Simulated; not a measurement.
TiS$_{2}$:
```
CELL_PARAMETERS angstrom
      3.41540     0.00000     0.00000
     -1.70770     2.95783     0.00000
      0.00000     0.00000     5.78899
ATOMIC_POSITIONS crystal
  S  0.33333 0.66667 0.24218
  S  0.66667 0.33333 0.75782
  Ti 0.00000 0.00000 0.00000
```

x, y and z are the axes in which the lattice vectors are written.

### Question
Give the high-frequency dielectric tensor and the Born effective charge tensors of the independent atoms from DFPT, DFT-r²SCAN+D4 with PAW potentials.

### Answer

ε∞:
```
19.9  0.00  0.00
0.00  19.9  0.00
0.00  0.00  7.41
```
Z* of atom 1 (S), rows: field, columns: displacement, in e:
```
-4.03   0.00   0.00
 0.00  -4.03   0.00
 0.00   0.00  -0.97
```
Z* of atom 3 (Ti), rows: field, columns: displacement, in e:
```
8.06  0.00  0.00
0.00  8.06  0.00
0.00  0.00  1.95
```

Static charges for comparison (Bader): S1 -0.93, Ti3 +1.86 e. Born charges measure polarisation by displacement and can exceed these by far.

Space group P-3m1 (CdI2 type). The cell was relaxed with r²SCAN+D4 under the symmetry of its start. The run is not spin-polarised.

Potentials: the earlier of the program's two PAW sets. The files were generated under PBE; for other functionals the program regenerates the frozen cores, and for LDA and PBEsol the local potential too.
